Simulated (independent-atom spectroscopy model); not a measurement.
# Electron-excited X-ray lines of ThMg₃

Material: ThMg₃, density 4.904 g/cm³ (from a DFT-relaxed cell). Calculated thin-foil intensities (RBEB ionisation, xraylib yields and rates) for an ideal detector. Only a fixed set of main lines is modelled (Kα, Kβ; from Sc Lℓ, Lη, Lα, Lβ1-4,6,15, Lγ1-3; from Gd Mα and Mβ, which are rough), and Siegbahn partners within 80 eV are merged at their weighted mean. Lines under 0.5 % are left out.

Conditions: 60 keV beam, spectrum up to 40 keV.

```
energy (keV)  assignment  relative intensity
       1.254    Mg Kα1,2               100.0
       2.996    Th Mα1,2                70.6
       3.147       Th Mβ                41.0
      11.118       Th Lℓ                 1.3
      12.809      Th Lα2                 2.3
      12.968      Th Lα1                19.8
      15.619   Th Lβ2,15                 4.5
      15.641      Th Lβ4                0.86
      16.202      Th Lβ1                 6.5
      16.426      Th Lβ3                0.79
      18.980      Th Lγ1                 1.4
```

Problem. How do the shares of the listed intensity compare with the atomic fractions?

Solution. Th: 59.9 % of the intensity, 25.0 % of the atoms; Mg: 40.1 % of the intensity, 75.0 % of the atoms. Ionisation cross sections and fluorescence yields differ from line to line.
